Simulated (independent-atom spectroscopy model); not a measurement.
Simulated: specular X-ray reflectivity by Parratt recursion with Névot-Croce roughness and Henke factors; no beam divergence or background; θ is the grazing angle of incidence, not 2θ. Photon energy 17479.3 eV (λ = 0.7093 Å).

Question: A film of PbS lies on MgO (density 3.58 g/cm³, roughness 0.63 nm). What thickness, density and surface roughness give this curve?

```csv
θ (°),log₁₀ R
0.07,-0.05
0.09,-0.07
0.11,-0.09
0.13,-0.14
0.15,-0.26
0.17,-0.79
0.19,-1.05
0.21,-1.47
0.23,-1.84
0.25,-1.73
0.27,-2.20
0.29,-2.51
0.31,-2.28
0.33,-2.58
0.35,-3.17
0.37,-2.83
0.39,-2.87
0.41,-3.46
0.43,-3.56
0.45,-3.25
0.47,-3.51
0.49,-4.30
0.51,-3.86
0.53,-3.73
0.55,-4.21
0.57,-4.85
0.59,-4.21
0.61,-4.25
0.63,-4.98
0.65,-5.12
0.67,-4.61
0.69,-4.80
0.71,-5.93
0.73,-5.38
0.75,-5.04
0.77,-5.39
0.79,-7.48
0.81,-5.68
0.83,-5.51
0.85,-6.03
0.87,-7.43
0.89,-6.04
0.91,-6.01
0.93,-6.69
0.95,-7.19
0.97,-6.44
0.99,-6.53
1.01,-7.33
1.03,-7.31
1.05,-6.87
1.07,-7.07
1.09,-7.84
1.11,-7.57
1.13,-7.33
1.15,-7.60
1.17,-8.19
1.19,-7.91
1.21,-7.81
1.23,-8.13
1.25,-8.51
```

Answer: The curve was made with thickness 26.3 nm, density 7.02 g/cm³ and roughness 0.85 nm. In a fit the fringe spacing fixes the thickness, the fringe contrast, and the critical angle where the film's is the higher one, the density, and the decay at high angle the roughness. Three successive clear minima on this grid, from 1.01° to 1.17°, give λ/(2Δsin θ) ≈ 25 nm without a refraction correction.
